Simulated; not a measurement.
With r²SCAN+D4 in a plane-wave PAW code, InCl in the orthorhombic phase (Cmcm; In on 4c, Cl on 4c) relaxes to a = 4.241 Å, b = 12.543 Å, c = 4.548 Å. Against the elements it lies at -0.92 eV/atom, with no fitted shifts.

The Kohn–Sham gap is 1.55 eV (indirect). Gap from r²SCAN+D4 with spin–orbit coupling: 1.54 eV. Electrons at the band edge weigh 0.33, 0.45, 0.49 mₑ (principal values). The hole mass is 0.27, 0.38, 1.7 mₑ (principal values).

Bader charges are In +0.75, Cl -0.75 e.

The first step of the workflow began from a Materials Project structure, measured or hypothetical; the Crystallography Open Database copy checked does not list it. COD files the formula under space group No. 198, so this cell is another polymorph or a model. Whether it is the stable phase at ambient conditions was not checked. Symmetry was held in the r²SCAN+D4 relaxation; whether a distortion lowers the energy is not shown. The references are the lowest solids computed at this level, not always the standard phases (solids in place of the gases). Spin–orbit coupling is left out wherever it is not named.

Potentials: the later of the program's two PAW sets.
